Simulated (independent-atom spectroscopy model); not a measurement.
**HIO₃: core-loss edges**

Material: HIO₃, density 4.335 g/cm³ (from a DFT-relaxed cell). Calculated core-loss signals from Born partial cross sections, each subshell integrated from its own tabulated edge; fine structure, white lines and giant resonances are missing. Listed are K, p, d and f edges from 35 to 3200 eV; where a pair is split by more than 0.35 of the window only the lower edge is given, and overlap of windows is ignored.

Conditions: 300 keV beam, collection semi-angle 10 mrad, window 200 eV.

```csv
edge (eV),assignment,relative intensity,cross section (b)
49,"I N4,5",100.0,495000
123,"I N2,3",2.9,14400
532,O K,1.2,2010
619,"I M4,5",2.6,12700
875,"I M2,3",0.22,1080
```

No peak is listed for H: its lines are not excited, lie outside the range or fall under the cut.
